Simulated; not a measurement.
Formation energies at 0 K from DFT-PBEsol with PAW potentials, against the elements in the same set-up, with no fitted corrections:

```tsv
phase	ΔH_f (eV/atom)
NbIr, L1₀ or tetragonal B2	-0.532
Nb3Ir, A15 (Cr3Si type)	-0.425
```

Question: Is NbIr3, Cu3Au type stable against these phases and the elements? Estimate its formation energy too.

Answer: Its ΔH_f is -0.623 eV/atom. The lowest competing mixture is 0.50 NbIr + 0.50 Ir (fractions of atoms) at -0.266 eV/atom, so it lies 357 meV/atom below it and is stable within this set. The full set behind this holds at least three quarters of the ordered compounds of these elements in the selection from the Crystallography Open Database that was checked; others could change the result.

Standing as an ambient phase not checked: NbIr3, Cu3Au type; NbIr, L1₀ or tetragonal B2; Nb3Ir, A15 (Cr3Si type). All cells were relaxed under the symmetry of their starts (and spin orders); stability against distortions was not tested throughout. Rows with no word on spin ran without spin polarisation. Scalar-relativistic: spin–orbit coupling is off unless named, which matters more the heavier the elements.

Potentials: the later of the program's two PAW sets.

Formation energies count from the lowest solids of the elements computed at the same level, not from gases.
